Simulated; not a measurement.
SrF₂ (fluorite, space group No. 225) under volume change, HSE06 (plane waves, PAW), scaled uniformly.

```json
[
 {"V (Å³/atom)": "14.877", "E − E(relaxed) (meV/atom)": "34.4", "P (GPa)": "8.17", "gap on the k-mesh (eV)": "9.54"},
 {"V (Å³/atom)": "15.368", "E − E(relaxed) (meV/atom)": "14.3", "P (GPa)": "4.98", "gap on the k-mesh (eV)": "9.33"},
 {"V (Å³/atom)": "15.858", "E − E(relaxed) (meV/atom)": "3.4", "P (GPa)": "2.29", "gap on the k-mesh (eV)": "9.14"},
 {"V (Å³/atom)": "16.349", "E − E(relaxed) (meV/atom)": "0.0", "P (GPa)": "0.01", "gap on the k-mesh (eV)": "8.96"},
 {"V (Å³/atom)": "16.839", "E − E(relaxed) (meV/atom)": "3.0", "P (GPa)": "-1.91", "gap on the k-mesh (eV)": "8.79"},
 {"V (Å³/atom)": "17.330", "E − E(relaxed) (meV/atom)": "11.4", "P (GPa)": "-3.53", "gap on the k-mesh (eV)": "8.63"},
 {"V (Å³/atom)": "17.820", "E − E(relaxed) (meV/atom)": "24.4", "P (GPa)": "-4.91", "gap on the k-mesh (eV)": "8.47"}
]
```

**Question.** What does a third-order Birch–Murnaghan fit give for V₀, B₀ and B′?

**Answer.** V₀ = 16.35 Å³/atom, B₀ = 69.5 GPa, B′ = 4.6.

**Question.** How does the gap respond to pressure near equilibrium?

**Answer.** dE_g/d ln V ≈ -5.9 eV, so dE_g/dP = −(dE_g/d ln V)/B₀ ≈ 85 meV/GPa (for the gap sampled on this mesh).

Space group Fm-3m (fluorite). Symmetry was held in the HSE06 relaxation. Spin–orbit coupling is left out wherever it is not named.

Potentials: the later of the program's two PAW sets.
